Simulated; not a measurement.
Rb₂NaSbF₆ (space group Fm-3m)

```
CELL_PARAMETERS angstrom
      0.00000     4.34082     4.34082
      4.34082     0.00000     4.34082
      4.34082     4.34082     0.00000
ATOMIC_POSITIONS crystal
  Rb 0.75000 0.75000 0.75000
  Rb 0.25000 0.25000 0.25000
  Na 0.50000 0.50000 0.50000
  Sb 0.00000 0.00000 0.00000
  F  0.75097 0.24903 0.24903
  F  0.24903 0.75097 0.75097
  F  0.24903 0.75097 0.24903
  F  0.75097 0.24903 0.75097
  F  0.24903 0.24903 0.75097
  F  0.75097 0.75097 0.24903
```

The atoms are displaced by Q × the pattern below (from a DFPT mode at Γ, largest move 1; Q in Å), at fixed cell. It is one choice among 3 degenerate patterns.

```csv
atom,x,y,z
Rb1,0.000,0.000,-0.528
Rb2,0.000,0.000,-0.528
Na3,0.000,0.000,0.063
Sb4,0.000,0.000,0.108
F5,0.000,0.000,1.000
F6,0.000,0.000,1.000
F7,0.000,0.000,1.000
F8,0.000,0.000,1.000
F9,0.000,0.000,-0.008
F10,0.000,0.000,-0.008
```

Level of theory: LDA (plane waves to 420 eV, PAW, scalar-relativistic). k mesh 7×7×7 (Γ-centred), Fermi-Dirac smearing 0.05 eV. E stands for the smeared free energy. Rb2NaSbF6 was relaxed with its symmetry unable to fall, and is a saddle at this level: three other modes at Γ are imaginary. Spin-orbit coupling is left out, though Sb is heavy. This structure of Rb2NaSbF6 comes from the Materials Project and wasn't matched to a measured cell, so whether it has been observed is unchecked. ΔE is measured from the undisplaced structure.

```tsv
Q (Å)	ΔE (meV/cell)
-0.180	24.1
-0.120	8.7
-0.060	1.9
0.000	0.0
0.060	1.9
0.120	8.7
0.180	24.1
```

Q: Which DFPT wavenumber at Γ belongs to this mode?
(A) 100 cm⁻¹
(B) 46 cm⁻¹
(C) 374 cm⁻¹
(D) 332 cm⁻¹

A: B, 46 cm⁻¹. The curvature of the scan gives 46 cm⁻¹

(A displaced cell: forces are minus the slopes of the energy, force constants its curvatures, and phonons follow from these.)
